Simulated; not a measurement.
Input:

InS:
```
InS
1.0
    4.37733     0.00000     0.00000
    0.00000    10.68074     0.00000
    0.00000     0.00000     3.95041
In S
4 4
Cartesian
  1.66310   6.62327   1.97520
  2.71423   4.05747   1.97520
  3.85176   9.39784   0.00000
  0.52556   1.28290   0.00000
  2.23304   9.07462   1.97520
  2.14429   1.60612   1.97520
  0.04438   6.94649   0.00000
  4.33295   3.73425   0.00000
```

This is the PBEsol-relaxed structure. x, y and z are the axes in which the lattice vectors are written.

Problem. All from plane-wave PAW PBEsol, unless another level is named. Give the Born charges (a third of the trace).

Solution. In +2.78, S -2.78 e.

Problem. Predict the Bader charges.

Solution. In +0.88, S -0.88 e.

Problem. What about the electronic dielectric constant ε∞ (DFPT)?

Solution. 9.26 (xx), 12.8 (yy), 9.44 (zz).

Space group Pnnm. The workflow started from a Materials Project entry (that database holds measured and hypothetical structures alike); the Crystallography Open Database files this formula in space group No. 58, but the cells were not matched. Its standing as an ambient phase is unchecked. Symmetry was held in the PBEsol relaxation; whether a distortion lowers the energy is not shown. Spin–orbit coupling is left out wherever it is not named.

Potentials: the later of the program's two PAW sets.
